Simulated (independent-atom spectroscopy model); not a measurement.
# NiI₂: photoelectron survey

Material: NiI₂, density 6.036 g/cm³ (from a cell in the Crystallography Open Database). Simulated survey. Each area is atoms × Dirac-Hartree-Slater cross section × dipole angular factor (unpolarised light) × TPP-2M mean free path, with flat transmission and tabulated elemental binding energies, so there are no chemical shifts. The TPP-2M gap parameter is set to 0, which shortens the paths if the solid is an insulator. Listed are full shells bound by more than 14 eV, with kinetic energy above 150 eV and area above 1 % of the strongest (a doublet is listed only if both partners pass the cuts on binding and kinetic energy, and then whole if its stronger partner passes 1 %); Auger lines and the 2s levels of N, O and F are left out, and shallow levels are bands in real solids.

Conditions: photon energy 1486.7 eV, 90° between source and analyser.

```
binding energy (eV)  assignment  relative intensity
               48.9     I 4d5/2                18.8
               50.6     I 4d3/2                13.1
               66.2    Ni 3p3/2                 5.8
               68.0    Ni 3p1/2                 3.0
              110.8       Ni 3s                 3.8
              123.0        I 4p                26.5
              186.0        I 4s                 7.7
              619.3     I 3d5/2               100.0
              630.8     I 3d3/2                68.5
              852.7    Ni 2p3/2                30.4
              870.0    Ni 2p1/2                15.4
              875.0     I 3p3/2                45.3
              931.0     I 3p1/2                20.0
             1008.6       Ni 2s                10.1
             1072.0        I 3s                12.9
```
